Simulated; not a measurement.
**TePt: computed property card**

TePt:
```xyz
2
Lattice="3.4441 0.0000 0.0000 0.0000 3.4441 0.0000 0.0000 0.0000 3.4389" Properties=species:S:1:pos:R:3 pbc="T T T"
Pt     0.0000     0.0000     0.0000
Te     1.7221     1.7221     1.7194
```

Space group Pm-3m (No. 221), CsCl type; conventional cell a = 3.4424 Å, b = 3.4424 Å, c = 3.4424 Å, α = 90.00°, β = 90.00°, γ = 90.00°.

Method: plane-wave PAW PBE. Structure relaxed to zero pressure with the same functional. Other levels are named where they apply.

### Cell and energy

- Volume per atom: 20.40 Å³
- Density: 13.14 g/cm³
- Formation energy from the elements (no fitted shifts): 170 meV/atom

### Electronic structure

* **Electronic character**: metallic (no gap)
* **Density of states at the Fermi level**: 0.42 states/eV per atom (mean over ±0.08 eV)
* **Gap with spin–orbit coupling**: none (metallic)

### Mechanics

- Bulk modulus (Birch–Murnaghan fit): 126 GPa
- Pressure derivative B′: 5.3

The start of the workflow was typed in or built on a structure type; neither database checked (COD, Materials Project) lists it. COD files the formula under space group No. 166, 194. Its standing as an ambient phase is unchecked. Symmetry was held in the PBE relaxation; whether a distortion lowers the energy is not shown. No spin polarisation was allowed. Its formation energy is positive at this level, so the cell may be metastable or incomplete. Point labels and valley counts follow the cell and symmetry of the run, lower than the named group. The references are the lowest solids computed at this level, not always the standard phases. Scalar-relativistic: spin–orbit coupling is off unless named, which matters more the heavier the elements.

Potentials: the later of the program's two PAW sets.
